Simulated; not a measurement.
A starting guess for Ge:

```xyz
1
Lattice="2.8000 0.0000 0.0000 0.0000 2.8000 0.0000 0.0000 0.0000 2.8000" Properties=species:S:1:pos:R:3 pbc="T T T"
Ge     0.0000     0.0000     0.0000
```

### Question
What pressure does r²SCAN (plane waves, PAW) find here?

### Answer
-7.3 GPa.

### Question
Cell and atoms are relaxed under the start's symmetry. What changes?

### Answer
The volume shrinks by 11.9 % and the energy changes by -67 meV/atom; space group Pm-3m. Structure at the end of this first relaxation, on a coarse k-mesh:
```xyz
1
Lattice="2.6841 0.0000 0.0000 0.0000 2.6841 0.0000 0.0000 0.0000 2.6841" Properties=species:S:1:pos:R:3 pbc="T T T"
Ge     0.0000     0.0000     0.0000
```

A made-up cell: these elements were put on the sites of a structure type; neither database checked (COD, Materials Project) lists it. It is not the phase usual at ambient conditions (space group No. 227). The r²SCAN relaxation kept the symmetry of its start; whether a distortion lowers the energy is not shown.

Potentials: the later of the program's two PAW sets.
